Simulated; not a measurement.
Sr$_{2}$MoO$_{4}$, in the lowest among the structures calculated here: I4/mmm (No. 139), tI14; a = b = 3.8780 Å, c = 12.7982 Å, α = β = γ = 90.00°; Sr 4e (0.000, 0.000, 0.351); Mo 2a (0.000, 0.000, 0.000); O 4c (0.000, 0.500, 0.000); O 4e (0.000, 0.000, 0.164). All values below come from PBEsol (plane waves to 420 eV, PAW, scalar-relativistic). Element references, the lowest calculated here: Mo (Im-3m), Sr (Fm-3m), O (C2/m, ferromagnetic, forced by one molecule a cell; α-O2 is antiferromagnetic); gases are represented by their molecular solids.

Total energies (eV/atom, σ → 0; comparable only within this code, potentials and settings):

```json
[
 {"phase": "Sr2MoO4 (I4/mmm)", "E (eV/atom)": "-2019.020"},
 {"phase": "Mo (Im-3m)", "E (eV/atom)": "-4897.468"},
 {"phase": "Sr (Fm-3m)", "E (eV/atom)": "-3492.214"},
 {"phase": "O (C2/m)", "E (eV/atom)": "-558.291"},
 {"phase": "SrO (Fm-3m)", "E (eV/atom)": "-2028.058"}
]
```

What is the formation energy of this I4/mmm form of Sr2MoO4 from the elements?

E_f = -2019.020 − [2 × (-3492.214) + 1 × (-4897.468) + 4 × (-558.291)] / 7 = -2.58 eV/atom (-18.1 eV per formula unit).

Static energies, no anion corrections, no zero-point energy. Values are rounded to 0.01 eV/atom. The compounds carry no spin polarisation. The d or f electrons are treated with no Hubbard U.
